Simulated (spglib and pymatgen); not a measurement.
Space group R-3m, hexagonal axes (No. 166); a = 3.5088 Å, b = 3.5088 Å, c = 19.9370 Å, α = 90.00°, β = 90.00°, γ = 120.00°

```
atom  site  symmetry       x       y       z
----  ----  --------  ------  ------  ------
Ta      3a       -3m  0.0000  0.0000  0.0000
Se      6c        3m  0.0000  0.0000  0.2516
```

All Se atoms are moved by 0.15 Å along [111], the rest is kept.

Q: What space group results, and how do the sites split?

A: Triclinic, point group 1 (order 1, from 12), Pearson symbol aP3. Sites in one of the equivalent settings:

Space group P1 (No. 1); a = 3.5088 Å, b = 3.5088 Å, c = 6.9476 Å, α = 75.37°, β = 75.37°, γ = 60.00°

```csv
atom,site,symmetry,x,y,z
Ta,1a,1,0.0000,0.0000,0.0000
Se,1a,1,0.2664,0.2516,0.2229
Se,1a,1,0.7632,0.7484,0.7327
```

Coordinates from mp-567724 of the Materials Project (computed, not measured). Worked out with spglib and pymatgen to 0.01 Å.
